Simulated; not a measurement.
Sc2C in space group P-3m1 (No. 164; Sc on 2d, C on 1b) at seven volumes, PBEsol in a plane-wave PAW code, shape and atoms relaxed at each. One row is withheld.

```
V (Å³/atom)  P (GPa)
-----------  -------
15.967          8.61
16.493          5.26
17.019          2.41
17.546          0.00
18.072             ?
18.598         -3.66
19.125         -4.95
```

Fit the shown pressures and predict the withheld one.

Third-order Birch–Murnaghan: P = (3/2)B₀(x^(7/2) − x^(5/2))[1 + (3/4)(B′ − 4)(x − 1)] with x = (V₀/V)^(2/3). Least squares on the six rows gives V₀ = 17.550 Å³/atom, B₀ = 71.99 GPa, B′ = 5.02. At V = 18.072, x = 0.9806 and P = -1.96 GPa. The run itself gave -2.00 GPa.

The first step of the workflow began from a Materials Project structure, measured or hypothetical; the Crystallography Open Database copy checked does not list it. Whether it is the stable phase at ambient conditions was not checked. The cell was relaxed with PBEsol under the symmetry of its start. The shear constant C44 came out slightly negative (-1.9 GPa) on the one k-mesh and smearing tried; in a metal so small a value is sensitive to both, so mechanical stability is left open. No spin polarisation was allowed.

Potentials: the later of the program's two PAW sets.
